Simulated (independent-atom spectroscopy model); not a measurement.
Calculated: angle-resolved photoelectron peak ratio of a uniform film on a substrate, with effective attenuation lengths from TPP-2M inelastic mean free paths (nominal band gaps) corrected for elastic scattering by the single-scattering albedo, Dirac-Hartree-Slater cross sections, magic-angle geometry in the dipole approximation. Angles are from the surface normal. Film Ni (8.17 g/cm³) on Si (2.33 g/cm³), photon energy 1486.7 eV, peaks Ni 2p3/2 (film) and Si 2s (substrate).

Attenuation lengths: 0.859 nm for the film peak in the film, 1.62 nm for the substrate peak in the film and 2.75 nm in the substrate.

**Question.** The model is R = R∞·[1 − exp(−d/(L_f cos θ))]/exp(−d/(L_s cos θ)), with L_f and L_s the lengths of the film and substrate peaks in the film, and R∞ = 7.766 the ratio of the two bulk signals. How thick is the film?

```
emission angle (°)  film/substrate ratio
                 0                  32.1
                10                  32.9
                20                  35.7
                30                  41.3
                40                  52.3
                45                  61.9
                50                  76.9
                55                   102
```

**Answer.** d = 2.4 nm. At normal emission 1 − exp(−d/L_f) = 0.939 and exp(−d/L_s) = 0.227, which gives R ≈ 32.1.
